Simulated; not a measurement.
CsSnI$_{3}$ in space group P4/mbm (No. 127; Cs on 2d, Sn on 2b, I on 4h, I on 2a) at seven volumes, LDA (plane waves, PAW), shape and atoms relaxed at each. One row is withheld.

| V (Å³/atom) | P (GPa) |
|---|---|
| 39.063 | ? |
| 40.350 | 1.50 |
| 41.638 | 0.68 |
| 42.926 | 0.00 |
| 44.214 | -0.57 |
| 45.502 | -1.05 |
| 46.789 | -1.45 |

**Question.** Fit the shown pressures and predict the withheld one.

**Answer.** P = (3/2)B₀(x^(7/2) − x^(5/2))[1 + (3/4)(B′ − 4)(x − 1)] with x = (V₀/V)^(2/3). Least squares on the six rows gives V₀ = 42.925 Å³/atom, B₀ = 20.8 GPa, B′ = 4.93. At V = 39.063, x = 1.0649 and P = 2.48 GPa. The run itself gave 2.47 GPa.

The workflow started from a Materials Project entry (that database holds measured and hypothetical structures alike); the Crystallography Open Database files this formula in space group No. 127, but the cells were not matched. It is not the phase usual at ambient conditions (space group No. 62). The cell was relaxed with LDA under the symmetry of its start; of distortions, only those at the zone centre were tested, and some modes there are weakly imaginary. Scalar-relativistic: spin–orbit coupling is off unless named, which matters more the heavier the elements.

Potentials: the later of the program's two PAW sets.
